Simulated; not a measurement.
# EuBRh$_{3}$ in the program, relaxation

Input:

```yaml
crystal:
  lattice:
    - [4.119435, -0.008344, -0.003888]
    - [-0.008344, 4.138799, -0.012164]
    - [-0.003888, -0.012164, 4.055533]
  atoms:
    - { symbol: Rh, position: [0.992857, 0.519182, 0.495862] }
    - { symbol: Rh, position: [0.510336, 0.999646, 0.512723] }
    - { symbol: Rh, position: [0.486803, 0.494927, 0.007499] }
    - { symbol: Eu, position: [0.989154, 0.998982, 0.998049] }
    - { symbol: B, position: [0.489687, 0.497521, 0.499126] }
kpoints:
  mp_grid: { grid: [5, 4, 5], shift: [0.5, 0.5, 0.5] }
magnetization:
  spin_polarized: true
scf:
  occupations: { method: fermi_dirac }
  lower_state_search: "off"
hamiltonian:
  pseudopotentials: { kind: paw }
  xc: pbe
basis:
  ecutwfc: 420
  fft_grid_basis: typed
relax:
  max_steps: 80
  cell: { p_target: 0.0 }
output:
  forces: true
  stress: true
  eigenvalues: true
  bader: false
  populations: true
  elf: true
  write_potential: true
  volumetric_format: npy
  dos:
    e_range: [-12, 8]
    de: 0.05
    projected: { site_lists: { B: [B], Eu: [Eu], Rh: [Rh] } }
checkpoint:
  read: saved_state
```

The command:

```bash
dft run input.yaml --threads 2 --pin off --max-ram 4096MiB --backend cpu --events-out ev --progress --plain --runs-dir out
```

Origin of the cell: a strained cell with displaced atoms, so it need not be a known compound.

The smearing width isn't typed, so it takes its default of 0.1 eV.

The saved state is a converged single point of the same cell, with its larger moments on Eu4 up.

Steps («new basis» is an SCF on plane waves selected anew at the same cell):

```json
{"step": "1", "ΔF (meV/atom)": "0.0", "max force component (eV/Å)": "0.621", "P (GPa)": "20.40", "volume (Å³)": "69.14", "SCF iterations": "13", "step was": "accepted"}
{"step": "2", "ΔF (meV/atom)": "-86.2", "max force component (eV/Å)": "0.294", "P (GPa)": "-3.96", "volume (Å³)": "78.30", "SCF iterations": "15", "step was": "accepted"}
{"step": "3", "ΔF (meV/atom)": "-95.4", "max force component (eV/Å)": "0.221", "P (GPa)": "-0.94", "volume (Å³)": "76.68", "SCF iterations": "15", "step was": "accepted"}
{"step": "4", "ΔF (meV/atom)": "-96.9", "max force component (eV/Å)": "0.002", "P (GPa)": "-0.03", "volume (Å³)": "76.23", "SCF iterations": "10", "step was": "accepted"}
{"step": "5", "ΔF (meV/atom)": "-96.9", "max force component (eV/Å)": "0.000", "P (GPa)": "0.00", "volume (Å³)": "76.21", "SCF iterations": "8", "step was": "accepted"}
{"step": "6", "ΔF (meV/atom)": "-98.2", "max force component (eV/Å)": "0.000", "P (GPa)": "0.03", "volume (Å³)": "76.21", "SCF iterations": "13", "step was": "new basis"}
{"step": "7", "ΔF (meV/atom)": "-98.2", "max force component (eV/Å)": "0.000", "P (GPa)": "0.00", "volume (Å³)": "76.23", "SCF iterations": "8", "step was": "accepted"}
{"step": "8", "ΔF (meV/atom)": "-98.2", "max force component (eV/Å)": "0.000", "P (GPa)": "0.00", "volume (Å³)": "76.23", "SCF iterations": "5", "step was": "new basis"}
```

Before:

Space group P1 (No. 1); the run's cell has a = 4.119 Å, b = 4.139 Å, c = 4.056 Å, α = 90.34°, β = 90.11°, γ = 90.23°. Shortest distances: B–Rh 1.99 Å, Eu–Rh 2.78 Å, Rh–Rh 2.82 Å, B–Eu 3.54 Å.

The relaxed structure.

Space group Pm-3m (No. 221); the run's cell has a = 4.240 Å, b = 4.240 Å, c = 4.240 Å, α = 90.00°, β = 90.00°, γ = 90.00°. Shortest distances: B–Rh 2.12 Å, Rh–Rh 3.00 Å, Eu–Rh 3.00 Å.

```
CELL_PARAMETERS angstrom
4.24010 -0.00001 0.00000
-0.00001 4.24001 -0.00001
0.00000 -0.00001 4.24009
ATOMIC_POSITIONS crystal
Rh 0.99377 0.50205 0.50265
Rh 0.49377 0.00205 0.50265
Rh 0.49377 0.50205 0.00265
Eu 0.99377 0.00205 0.00265
B 0.49377 0.50205 0.50266
```

* Free energy lowered by: 98.2 meV/atom
* Volume change: 10.25 %
* Final pressure: 0.00 GPa
* Relaxation steps listed: 8
* Site moments at the end (small spheres, which read low): Eu4 +6.4 μB
* Total moment: 6.12 μB

Caveats: f shells without a U or exact exchange are poorly placed; no spin-orbit coupling, though heavy elements are present; the k mesh is coarse if the cell is a metal; the magnetic state was chosen at the start cell and may not be the lowest after relaxing.

It ran for 210 s of wall time on 2 CPU thread(s) of a shared host, from a saved density.
